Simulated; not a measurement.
RbBr (rock salt, space group No. 225) at seven volumes, plane-wave PAW HSE06, scaled uniformly. One row is withheld.

| V (Å³/atom) | P (GPa) | gap on the k-mesh (eV) |
|---|---|---|
| 38.598 | 1.51 | 5.64 |
| 39.870 | 0.91 | 5.55 |
| 41.143 | ? | ? |
| 42.415 | 0.00 | 5.38 |
| 43.688 | -0.34 | 5.31 |
| 44.960 | -0.63 | 5.23 |
| 46.233 | -0.87 | 5.16 |

Fit the shown pressures and predict the withheld one.

P = (3/2)B₀(x^(7/2) − x^(5/2))[1 + (3/4)(B′ − 4)(x − 1)] with x = (V₀/V)^(2/3). Least squares on the six rows gives V₀ = 42.420 Å³/atom, B₀ = 12.6 GPa, B′ = 5.09. At V = 41.143, x = 1.0206 and P = 0.42 GPa. The run itself gave 0.42 GPa.

Do the same for the gap.

A parabola in y = ln(V/V₀) gives E_g = 5.38 + (-2.6)y + (1)y² eV; at y = -0.0306 that is 5.46 eV. The run gave 5.46 eV.

Space group Fm-3m (rock salt). Symmetry was held in the HSE06 relaxation. Spin–orbit coupling is left out wherever it is not named.

Potentials: the later of the program's two PAW sets.
